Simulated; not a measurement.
**Relaxing Ta$_{6}$SiC$_{2}$**

The calculation used DFT PBEsol, scalar-relativistic, plane waves, PAW. Settings: 420 eV cutoff, 8×6×6 k-mesh, Gaussian smearing of 0.10 eV, no spin polarisation.

What was changed: 1 of 3 C sites taken by Si, cell and atoms relaxed.

Spin–orbit coupling is left out, which can shift energies with elements as heavy as these.

Command:

```bash
dft run input.yaml --threads 2 --pin off --max-ram 5120MiB --backend cpu --events-out ev --progress --plain --runs-dir out
```

Input:

```yaml
crystal:
  lattice:
    - [0.0, 0.0, -5.1112569867]
    - [-4.7401689282, -2.7367378067, 0.0]
    - [0.0, 5.4734756134, 0.0]
  atoms:
    - { symbol: Ta, position: [0.7281226573, 0.6666666667, 0.6666666667] }
    - { symbol: Ta, position: [0.7281226573, 1.0, 0.3333333333] }
    - { symbol: Ta, position: [0.7281226573, 0.3333333333, 1.0] }
    - { symbol: Ta, position: [0.2718773427, 0.3333333333, 0.3333333333] }
    - { symbol: Ta, position: [0.2718773427, 0.6666666667, 1.0] }
    - { symbol: Ta, position: [0.2718773427, 1.0, 0.6666666667] }
    - { symbol: Si, position: [1.0, 0.6666666667, 0.3333333333] }
    - { symbol: C, position: [1.0, 1.0, 0.0] }
    - { symbol: C, position: [1.0, 0.3333333333, 0.6666666667] }
basis:
  ecutwfc: 420
kpoints:
  mp_grid: { grid: [8, 6, 6] }
hamiltonian:
  xc: pbesol
scf:
  occupations: { method: gaussian, width: 0.1 }
output:
  forces: true
  stress: true
  eigenvalues: true
relax:
  adjacent_minimum: "off"
  f_tol: 0.015
  max_steps: 60
  cell: { stress_tol: 0.15 }
```

F is the free energy. Steps run on the plane waves of an earlier cell, but the last one, and at times one on the way, on a freshly chosen basis, so a repeated geometry can differ a little in energy.

At step 3 the energy rises: a step can overshoot before the optimiser corrects it.

Steps:

```
step F − F(1) (eV) largest force component (eV/Å) V (Å³/atom) P (GPa)
   1         0.0000                           3.264       14.735     2.11
   2        -1.4527                           0.816       14.792     3.28
   3        -1.3834                           0.574       15.422    -5.10
   4        -1.5699                           0.038       14.977    -0.37
   5        -1.5711                           0.001       14.942     0.01
   6        -1.5734                           0.001       14.942     0.03
```

Relaxed structure:

```xyz
9
Lattice="0.0000 0.0000 -5.0038 -4.8243 -2.7853 0.0000 0.0000 5.5707 0.0000" Properties=species:S:1:pos:R:3 pbc="T T T"
Ta   -3.2162    2.0091   -3.7027
Ta   -4.9561   -1.0045   -3.7027
Ta   -1.4763    4.5661   -3.7027
Ta   -1.4763    1.0045   -1.3012
Ta   -3.2162    3.5616   -1.3012
Ta   -4.9561    1.0045   -1.3012
Si   -3.2162    0.0000   -5.0038
C    -4.8243   -2.7853   -5.0038
C    -1.6081    2.7853   -5.0038
```

Symmetry: P-31m, No. 162, trigonal system. Conventional cell: a = 5.571 Å, b = 5.571 Å, c = 5.004 Å, α = 90.00°, β = 90.00°, γ = 120.00°. Around Ta (site symmetry m) lie 2 C at 2.21 Å and 1 Si at 2.39 Å. Si (site symmetry -3m) has 6 Ta at 2.39 Å as nearest neighbours. Around C (site symmetry 32) lie 6 Ta at 2.21 Å.

The run converged. The run took 31 s on 2 threads of Intel(R) Xeon(R) 6975P-C (Granite Rapids) (shared host), peak memory 0.63 GiB.